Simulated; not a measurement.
ZrN:
```
CELL_PARAMETERS angstrom
      0.00000     2.29301     2.29301
      2.29301     0.00000     2.29301
      2.29301     2.29301     0.00000
ATOMIC_POSITIONS crystal
  N  0.00000 0.00000 0.00000
  Zr 0.50000 0.50000 0.50000
```

Relaxed with r²SCAN.

### Question
Map the valence electron density (e/Å³), cut off at 3 on the plane through (0.000, 0.000, 0.000) spanned by u = [1, 0, 0] and v = [0, 1, -1] in lattice vectors, from plane-wave PAW r²SCAN.

### Answer
x is the fraction of u, y of v (the angle between them is 90°; rows are the nearest grid lines); atoms in the plane: N at (0.00, 0.00), Zr at (0.50, 0.50).
```
|99952000000025999|
|99842000000024899|
|98531000000013589|
|54311001110011345|
|22111123432111122|
|00001369996310000|
|00002699999620000|
|00013999999931000|
|00014999899941000|
|00013999999931000|
|00002699999620000|
|00001369996310000|
|22111123432111122|
|54311001110011345|
|98531000000013589|
|99842000000024899|
|99952000000025999|
```
Scale: ten equal steps from 0.161 (start of '0') to 3.00 (end of '9'), in the order '0123456789'; x runs from 0.000 to 1.00, y from 0.000 (bottom) to 1.00 (top).

The density is the valence pseudo-density with augmentation charge, so density and ELF within about 1 Å of a nucleus are not all-electron values.

Space group Fm-3m (rock salt). Symmetry was held in the r²SCAN relaxation; of distortions, only those at the zone centre were tested. The run is not spin-polarised.

Potentials: the later of the program's two PAW sets.
